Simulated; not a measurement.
Relaxed candidate structures of PtSe₂:

**A**
```xyz
6
Lattice="3.5635 0.0000 0.0000 -1.7817 3.0861 0.0000 0.0000 0.0000 10.2639" Properties=species:S:1:pos:R:3 pbc="T T T"
Se     0.0000     2.0574     3.6232
Pt     1.7817     1.0287     5.1320
Se     0.0000     2.0574     6.6407
Se     1.7817     1.0287     8.7714
Pt     0.0000     0.0000     0.0000
Se     1.7817     1.0287     1.4925
```

**B**
```xyz
3
Lattice="3.6197 0.0000 0.0000 -1.8099 3.1348 0.0000 0.0000 0.0000 5.6411" Properties=species:S:1:pos:R:3 pbc="T T T"
Se     0.0000     2.0899     1.3707
Pt     1.8099     1.0449     2.8205
Se     0.0000     2.0899     4.2703
```

**C**
```
PtSe2
1.0
    3.73915     0.00000     0.00000
   -1.86957     3.23820     0.00000
    0.00000     0.00000     4.62952
Pt Se
1 2
Direct
  0.00000   0.00000   0.00000
  0.33333   0.66667   0.27217
  0.66667   0.33333   0.72783
```

**D**
```xyz
6
Lattice="3.5047 0.0000 0.0000 -1.7524 3.0352 0.0000 0.0000 0.0000 10.7395" Properties=species:S:1:pos:R:3 pbc="T T T"
Se     1.7524     1.0117     1.1560
Pt     0.0000     2.0235     2.6849
Se     1.7524     1.0117     4.2137
Se     0.0000     2.0235     6.5258
Pt     1.7524     1.0117     8.0547
Se     0.0000     2.0235     9.5835
```

Q: Put the candidates in order of energy per atom, lowest first, for PBEsol-D3(BJ) (plane waves to 420 eV, PAW, scalar-relativistic).

A: C (reference, the lowest of the structures calculated here), A (+0.39 eV/atom), D (+0.41 eV/atom), B (+0.49 eV/atom)

Each run could gain symmetry but not lose that of its start, so entries can be saddle points. From databases, or of a type measured for this composition: P-3m1, hP3, CdI2 type; the others are generated cells (placed on structure types, drawn at random, substituted or restacked) that were not matched to a known phase here. Energies are at zero temperature and pressure, without zero-point motion. The runs use different k-meshes, so differences are rounded accordingly. No spin polarisation in the result.
